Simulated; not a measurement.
Input:

Input:
```yaml
crystal:
  lattice:
    - [2.9956492715, 0.0, 0.0]
    - [-1.4978246357, 2.5943083699, 0.0]
    - [0.0, 0.0, 42.0]
  periodic: [true, true, false]
  atoms:
    - { symbol: O, position: [0.6666666667, 0.3333333333, 0.4081760183] }
    - { symbol: Mo, position: [0.3333333333, 0.6666666667, 0.4359802402] }
    - { symbol: C, position: [0.6666666667, 0.3333333333, 0.4663048998] }
    - { symbol: Hf, position: [0.0, 0.0, 0.5] }
    - { symbol: C, position: [0.3333333333, 0.6666666667, 0.5336951002] }
    - { symbol: Mo, position: [0.6666666667, 0.3333333333, 0.5640197598] }
    - { symbol: O, position: [0.3333333333, 0.6666666667, 0.5918239817] }
kpoints:
  mp_grid: { grid: [24, 24, 1] }
hamiltonian:
  xc: r2scan
  dispersion: d4
  pseudopotentials: { kind: paw }
scf:
  occupations: { method: gaussian, width: 0.05 }
relax:
  f_tol: 0.002
  max_steps: 80
  cell: { stress_2d_tol: 0.01 }
output:
  eigenvalues: true
```

Output (shortened):

```
Relaxation: its limit of steps is 80 (relax.max_steps)
Pseudopotentials: kind: paw
Pseudopotential: O, paw, valence charge 6
Pseudopotential: Mo, paw, valence charge 14
Pseudopotential: C, paw, valence charge 4
Pseudopotential: Hf, paw, valence charge 26
Functional definition: r2SCAN
Crystal: 7 atoms, lattice volume = 326.409 Å³
Basis set: ecut = 500 eV, 8433 PW (Γ), exchange–correlation on 96×96×1280 points (64 copies of the dense FFT grid, shifted against one another)
Bands: 45, of which v1, the nominal top of the filled ones, is band 37 counted from 1 (36 counted from 0)
Symmetry: 12 space group operations
Space group: P-3m1 (ITA 164), of the structure as read, at distance tolerance 6.9e-5 Å
k-points: 61 of 576
PAW frozen core: O, regenerated for the run's functional
PAW frozen core: Mo, regenerated for the run's functional
PAW frozen core: C, regenerated for the run's functional
PAW frozen core: Hf, regenerated for the run's functional
Initial wavefunctions: pseudopotential atomic-orbital guess
Eigensolver: davidson
Functional: x = r2scan, c = r2scan; τ floored in thin density (d = 2e-4 eV/Å³)
all-band conjugate gradients solve this SCF's bands
SCF 1 converged in 11 iterations: F = -27312.102294 eV  dr2 = 1.16e-8
relax step   1: F+E_penalty+E_count = -27312.10229413 eV  Δ(F+E_penalty+E_count) = +0.000e0 eV  max|allowed force component| = 2.789e-3 eV/Å  Δτ_max = 0.0000 Å  P = +0.000 N/m  Ω = 326.409 Å³  fix = [c, alpha, beta]  reactions: c +0.000 N/m  (11 SCF iters, …
density extrapolation: transplant  |δρ|_rms = 3.680e-2 e/Å³  SAD shift = 1.669e-4 e/Å³
Crystal: 7 atoms, lattice volume = 326.391 Å³
Initial density: handed on by an earlier stage of this run
Initial wavefunctions: those handed on with the density
SCF 2 converged in 6 iterations: F = -27312.102296 eV  dr2 = 2.93e-10
relax step   2: F+E_penalty+E_count = -27312.10229634 eV  Δ(F+E_penalty+E_count) = -2.206e-6 eV  max|allowed force component| = 1.451e-3 eV/Å  Δτ_max = 0.0003 Å  P = +0.012 N/m  Ω = 326.391 Å³  energy of the carried Pulay correction = +2.085e-6 eV  fix = [c, …
density extrapolation: transplant  |δρ|_rms = 3.680e-2 e/Å³  SAD shift = 1.358e-4 e/Å³
Crystal: 7 atoms, lattice volume = 326.407 Å³
SCF 3 converged in 6 iterations: F = -27312.102295 eV  dr2 = 5.94e-11
relax step   3: F+E_penalty+E_count = -27312.10229472 eV  Δ(F+E_penalty+E_count) = +1.617e-6 eV  max|allowed force component| = 5.512e-4 eV/Å  Δτ_max = 0.0002 Å  P = -0.001 N/m  Ω = 326.407 Å³  energy of the carried Pulay correction = +1.934e-7 eV  fix = [c, …
Crystal: 7 atoms, lattice volume = 326.407 Å³
Initial wavefunctions: pseudopotential atomic-orbital guess (no wavefunctions were taken with the density)
SCF 4 converged in 10 iterations: F = -27312.102295 eV  dr2 = 7.39e-13
relax step   4: F+E_penalty+E_count = -27312.10229457 eV  Δ(F+E_penalty+E_count) = +1.506e-7 eV  max|allowed force component| = 5.380e-4 eV/Å  Δτ_max = 0.0000 Å  P = -0.001 N/m  Ω = 326.407 Å³  fix = [c, alpha, beta]  reactions: c  0.000 N/m  stress off …
SCF converged after 10 iterations
Free energy (F): -27312.102295 eV
Harris-Foulkes:  -27312.102295 eV  (|F-HF|=1.38e-10)
Internal energy: -27312.102108 eV  (E = F + TS)
E sigma→0 (E₀):  -27312.102201 eV
Entropy (-TS):   -0.000186 eV (-0.027 meV/atom)
Fermi energy:    -6.623160 eV
--- Per-component energies (eV) ---
  E_band       = -1960.384294
  E_kinetic    = 1838.154792
  E_local      = -503864.427007  (includes V_loc(G=0)·N_el)
  E_nonlocal   = -818.522047
  E_hartree    = 250461.435418
  E_xc         = -885.384880
  E_vxc        = -1152.233207  (∫ρ·V_xc dr)
  E_paw        = -13906.874017  (= ΣΔE_a)
  E_vpaw       = 1045.027640  (= ΣTr[D̂ρ^β])
  E_aug_tail   = 0.001985  (compensation charges beyond the density's cutoff)
  E_vtau       = 68.742512  (kinetic-family band-sum trace: ∫τ·v_τ [+ j·A + Jᵃ·Aᵃ] dr)
  E_ewald      = 239864.405613
  E_disp       = -0.657651  (pairwise vdW)
  E_core_change = -0.234315  (= ΣΔE_core)
  E_smearing   = -0.000186  (= −TS)
  E_closure    = 0.000000  (closes the sum)
  Σ components = -27312.102295   (vs F -27312.102295, Δ=0.00e0)
--- Forces (eV/Å), atoms counted from 1 ---
  atom   1  O      0.00000000     0.00000000     0.00014490
  atom   2  Mo     0.00000000     0.00000000    -0.00053803
  atom   3  C      0.00000000     0.00000000    -0.00000329
  atom   4  Hf     0.00000000     0.00000000     0.00000000
  atom   5  C      0.00000000     0.00000000     0.00000329
  atom   6  Mo     0.00000000     0.00000000     0.00053803
  atom   7  O      0.00000000     0.00000000    -0.00014490
  max |Σ_I F_I| component: 3.24e-17 eV/Å
--- 2D stress c σ (N/m, compression-positive) ---
       -0.000733       0.000000       0.000000
        0.000000      -0.000733       0.000000
        0.000000       0.000000       0.000000
  P = ½ c Tr σ = -0.0007 N/m
  The stress holds the Pulay correction. Without it, at fixed plane waves: P = -0.0788 N/m
  The stress includes an estimate of the error left by incomplete SCF convergence (largest component 0.0000 N/m …
--- Band table (eV; the first three rows and the last of 61) ---
  k-point 0: bands = ["-71.0711", "-71.0694", "-70.7806", "-44.4609", "-44.4514", "-44.0718", "-44.0718", "-44.0718", "-44.0718", "-39.1250", "-38.4018", "-38.4018", "-27.0288", "-27.0163", "-21.0887", "-19.5113", "-19.1415", "-19.1269", "-19.1269", …
  k-point 1: bands = ["-71.0696", "-71.0680", "-70.7791", "-44.4581", "-44.4488", "-44.0849", "-44.0849", "-44.0746", "-44.0745", "-39.1207", "-38.4243", "-38.4065", "-27.0193", "-27.0075", "-21.0542", "-19.5116", "-19.1404", "-19.1265", "-19.1259", …
  k-point 2: bands = ["-71.0652", "-71.0636", "-70.7744", "-44.4500", "-44.4413", "-44.1233", "-44.1231", "-44.0827", "-44.0826", "-39.1081", "-38.4899", "-38.4202", "-26.9922", "-26.9821", "-20.9534", "-19.5124", "-19.1375", "-19.1247", "-19.1229", …
  k-point 60: bands = ["-70.9699", "-70.9699", "-70.6742", "-44.6355", "-44.6355", "-44.5225", "-44.5204", "-44.2756", "-44.2756", "-39.2450", "-39.2450", "-38.8352", "-26.5784", "-26.5784", "-19.4026", "-19.4026", "-19.1375", "-19.1074", "-19.1074", …
  band table: 45 of 45 bands, residual norms ≤ 1.0e-3 eV
--- Relaxed structure (3 steps of the walk, 3 accepted, 1 SCFs on fresh bases) ---
  F+E_penalty+E_count = -27312.10229457 eV   max|allowed force component| = 5.380e-4 eV/Å   (the final SCF, on the basis selected at the relaxed cell)
to start a new deck from the relaxed geometry:
  cell:  # Å, volume = 326.4071 Å³
    - [2.9956416217669037, -2.886760034360127e-11, 4.401930996903558e-86]
    - [-1.4978208108584519, 2.5943017450985875, -5.679086402766774e-86]
    - [6.171653792349204e-85, -5.630829383134223e-85, 42.0]
  atoms:
    - { symbol: O, position: [0.6666666666666666, 0.3333333333333333, 0.408174024706043] }
    - { symbol: Mo, position: [0.33333333333333326, 0.6666666666666666, 0.4359813488074323] }
    - { symbol: C, position: [0.6666666666666666, 0.3333333333333333, 0.4663064928623809] }
    - { symbol: Hf, position: [0.0, 0.0, 0.5] }
    - { symbol: C, position: [0.33333333333333326, 0.6666666666666666, 0.533693507137619] }
    - { symbol: Mo, position: [0.6666666666666666, 0.3333333333333333, 0.5640186511925677] }
    - { symbol: O, position: [0.33333333333333326, 0.6666666666666666, 0.5918259752939569] }
```

Cost: around 11 core-minutes (rough) on shared cores.

The layer was typed in or built on a layer type; whether it exists free-standing was not checked. Symmetry was held in the r²SCAN+D4 relaxation; whether a distortion lowers the energy is not shown. No spin polarisation was allowed. No Hubbard U is applied. Spin–orbit coupling is left out wherever it is not named.

Potentials: the later of the program's two PAW sets.

The program is a plane-wave DFT code.
